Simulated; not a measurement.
BaTi2Te2O:
```yaml
crystal:
  lattice:
    - [4.07183, 0.00000, 0.00000]
    - [0.00000, 4.07183, 0.00000]
    - [0.00000, 0.00000, 7.95732]
  atoms:
    - { symbol: Ba, position: [0.00000, 0.00000, 0.00000] }
    - { symbol: Ti, position: [0.50000, 0.00000, 0.50000] }
    - { symbol: Ti, position: [0.00000, 0.50000, 0.50000] }
    - { symbol: Te, position: [0.50000, 0.50000, 0.75118] }
    - { symbol: Te, position: [0.50000, 0.50000, 0.24882] }
    - { symbol: O, position: [0.00000, 0.00000, 0.50000] }
```

Relaxed with PBEsol. Special points in fractions of this cell's reciprocal vectors: Γ (0.000, 0.000, 0.000); X (0.000, 0.500, 0.000); M (0.500, 0.500, 0.000); Z (0.000, 0.000, 0.500); R (0.000, 0.500, 0.500); A (0.500, 0.500, 0.500).

Problem. List the band energies nearest the Fermi level at these points for PBEsol (plane waves, PAW).

Solution. In eV from the Fermi level; about four levels below and three above (degenerate sets whole), none deeper than 8.9 eV; points with the same levels are listed once.

```
k                          below           above
-  -----------------------------  --------------
Γ        -2.08 -1.89 -1.83 -0.88  0.60 0.60 0.62
X        -2.89 -0.57 -0.34 -0.18  0.04 0.46 1.34
M  -4.74 -4.74 -3.34 -0.50 -0.50  0.67 1.19 1.26
Z        -1.83 -0.92 -0.51 -0.12  0.64 0.64 1.47
R        -3.22 -2.55 -0.23 -0.12  0.36 0.46 0.49
A  -4.12 -4.12 -3.61 -0.63 -0.63  0.95 1.09 1.09
```

Space group P4/mmm. The start of the workflow was typed in or built on a structure type; neither database checked (COD, Materials Project) lists it. Its standing as an ambient phase is unchecked. Symmetry was held in the PBEsol relaxation; its stability against distortions is not shown here. The workflow began spin-polarised and lost its moments. The compound may be a true metal, but semilocal functionals without U, or a wrong spin order, can also close a gap. Scalar-relativistic: spin–orbit coupling is off unless named, which matters more the heavier the elements.

Potentials: the earlier of the program's two PAW sets. The files were generated under PBE; for other functionals the program regenerates the frozen cores, and for LDA and PBEsol the local potential too.
